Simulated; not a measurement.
Cr$_{3}$GeN (anti-perovskite, Pm-3m) at seven volumes, PBEsol in a plane-wave PAW code, scaled uniformly. One row is withheld.

```json
[
 {"V (Å³/atom)": "9.776", "P (GPa)": "30.98"},
 {"V (Å³/atom)": "10.098", "P (GPa)": "18.94"},
 {"V (Å³/atom)": "10.421", "P (GPa)": "8.71"},
 {"V (Å³/atom)": "10.743", "P (GPa)": "0.02"},
 {"V (Å³/atom)": "11.065", "P (GPa)": "-7.37"},
 {"V (Å³/atom)": "11.387", "P (GPa)": "-13.63"},
 {"V (Å³/atom)": "11.710", "P (GPa)": "?"}
]
```

Problem. Fit the shown pressures and predict the withheld one.

Solution. Third-order Birch–Murnaghan: P = (3/2)B₀(x^(7/2) − x^(5/2))[1 + (3/4)(B′ − 4)(x − 1)] with x = (V₀/V)^(2/3). Least squares on the six rows gives V₀ = 10.744 Å³/atom, B₀ = 266.5 GPa, B′ = 4.39. At V = 11.710, x = 0.9442 and P = -19.00 GPa. The run itself gave -18.95 GPa.

The cell is a constructed one: a structure type filled with these elements; neither database checked (COD, Materials Project) lists it. COD files the formula under space group No. 113. Its standing as an ambient phase is unchecked. The cell was relaxed with PBEsol under the symmetry of its start. At this level the phase is dynamically unstable (imaginary phonons). The workflow began spin-polarised and lost its moments.

Potentials: the earlier of the program's two PAW sets. The files were generated under PBE; for other functionals the program regenerates the frozen cores, and for LDA and PBEsol the local potential too.
